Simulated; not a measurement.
The relaxed structure here is a generated cell of Co2Si: the first start was made by a random draw of sites in a space group, and the end was not matched to a known phase here, so it may be hypothetical.

The end point of a relaxation of Co2Si. These are PBE (plane waves to 420 eV, PAW, scalar-relativistic) values and carry that method's errors.

```
CELL_PARAMETERS angstrom
      2.58499     0.00000     0.00000
     -1.29250     2.23867     0.00000
      0.00000     0.00000    18.52871
ATOMIC_POSITIONS crystal
  Co 0.00000 0.00000 0.43076
  Co 0.00000 0.00000 0.76410
  Co 0.00000 0.00000 0.09743
  Co 0.50000 0.00000 0.54059
  Co 0.50000 0.50000 0.87392
  Co 0.00000 0.50000 0.20726
  Si 0.00000 0.00000 0.30832
  Si 0.00000 0.00000 0.64165
  Si 0.00000 0.00000 0.97499
```

Task: Determine the symmetry and give the standard cell with its independent sites.

Result: Space group P6₂ (No. 171); a = 2.5850 Å, b = 2.5850 Å, c = 18.5287 Å, α = 90.00°, β = 90.00°, γ = 120.00°

| atom | site | symmetry | x | y | z |
|---|---|---|---|---|---|
| Co | 3a | 2.. | 0.0000 | 0.0000 | 0.0974 |
| Co | 3b | 2.. | 0.5000 | 0.5000 | 0.8739 |
| Si | 3a | 2.. | 0.0000 | 0.0000 | 0.3083 |

Task: Give the shortest distances between elements (the closest pairs, up to four, under 3.6 Å).

Result: Co–Si 2.27 Å; Co–Co 2.41 Å; Si–Si 2.58 Å.

| Property | Result |
|---|---|
| Volume per atom | 11.91 Å³ |
| Band gap | no gap (metallic) |
| Density of states at the Fermi level | about 1.4 states/eV/atom (0.05 eV Fermi–Dirac broadening, 21×21×3 k-mesh) |
| Magnetic moment | net 0.83 μB/atom, ferromagnetic |

Spin state reached: ferromagnetic (net 0.83 μB/atom), from parallel starting moments; other spin orders were not run from this start.

The run could not lose the symmetry of its start, so the end can be a saddle point.
